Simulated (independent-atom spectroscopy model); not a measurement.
**X-ray reflectivity of CuO / Si**

Simulated: specular X-ray reflectivity by Parratt recursion with Névot-Croce roughness and Henke factors; no beam divergence or background; θ is the grazing angle of incidence, not 2θ. Photon energy 8047.8 eV; layers from the top.

```
layer  density (g/cm³)  thickness (nm)  roughness of its top (nm)
  CuO             5.87            2.77                        0.5
   Si             2.33       substrate                       0.46
```

(θ (°), log₁₀ R): (0.100, -0.01), (0.150, -0.01), (0.200, -0.03), (0.250, -0.55), (0.300, -0.90), (0.350, -1.13), (0.400, -1.32), (0.450, -1.48), (0.500, -1.63), (0.550, -1.77), (0.600, -1.90), (0.650, -2.03), (0.700, -2.15), (0.750, -2.28), (0.800, -2.40), (0.850, -2.53), (0.900, -2.66), (0.950, -2.79), (1.000, -2.93), (1.050, -3.07), (1.100, -3.21), (1.150, -3.37), (1.200, -3.53), (1.250, -3.71), (1.300, -3.89), (1.350, -4.09), (1.400, -4.31), (1.450, -4.55), (1.500, -4.80), (1.550, -5.06), (1.600, -5.27), (1.650, -5.37), (1.700, -5.35), (1.750, -5.28), (1.800, -5.20), (1.850, -5.14), (1.900, -5.10), (1.950, -5.08), (2.000, -5.07), (2.050, -5.08), (2.100, -5.10), (2.150, -5.13), (2.200, -5.18), (2.250, -5.23), (2.300, -5.29), (2.350, -5.36), (2.400, -5.44), (2.450, -5.53), (2.500, -5.63), (2.550, -5.73), (2.600, -5.85), (2.650, -5.97), (2.700, -6.11), (2.750, -6.26), (2.800, -6.42), (2.850, -6.60), (2.900, -6.80), (2.950, -7.02), (3.000, -7.27), (3.050, -7.57)

The reflectivity stays below one half from 0.25° on. Away from its ends the grid shows 1 minimum deeper than 0.02 in log₁₀ R, and log₁₀ R is -7.6 at 3.05°.
